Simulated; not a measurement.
Convex hull of P–Ir

Computed with an electronic-structure code, DFT PBE, scalar-relativistic, plane waves, PAW. Settings: cutoff 420 eV, Γ-centred meshes spaced at most about 0.3 Å⁻¹, and about 0.25 Å⁻¹ or finer for metals (2π included), Gaussian smearing. No spin polarisation.

Formation energies are uncorrected and refer to the elements' standard structures at the same level. The references include black phosphorus.

These are static total energies at zero pressure. For metals, differences of a few meV/atom aren't resolved. These runs have no spin–orbit coupling, which can matter for Ir. Kohn–Sham gaps at this level usually fall short of measured ones. The reference form of P is held partly by dispersion forces, which this level lacks.

Database cells and invented structures were relaxed alike (other known phases may be missing); the table has the lowest at each composition (cells that fell apart into unbonded atoms are left out). Materials Project cells can be hypothetical. The lowest database cell of P (-0.001) lies slightly below the reference, and the hull starts from that value.

```csv
phase,lowest structure,reached from,V (Å³/atom),ΔE_f (eV/atom),above hull (eV/atom),gap on mesh (eV)
P3Ir,Im-3 (No. 204),a Materials Project cell,16.5,-0.681,0.000,0.12
P2Ir,P2_1/c (No. 14),a Materials Project cell,15.5,-0.748,0.000,0.68
PIr2,Fm-3m (No. 225),a cell as deposited in COD,14.5,-0.400,0.000,0.00
PIr3,Pm-3m (No. 221),ReO3 type (Pm-3m),20.8,1.079,1.379,0.00
```

On the hull of the phases computed: P3Ir, P2Ir, PIr2. The deepest is P2Ir at -0.748 eV/atom.

PIr3 in this cell would release 1.38 eV/atom by parting into 25.0 % Ir + 75.0 % PIr2 (shares of atoms). Some structure types and database cells were kept out of the candidates from the start, so a known form may be missing.
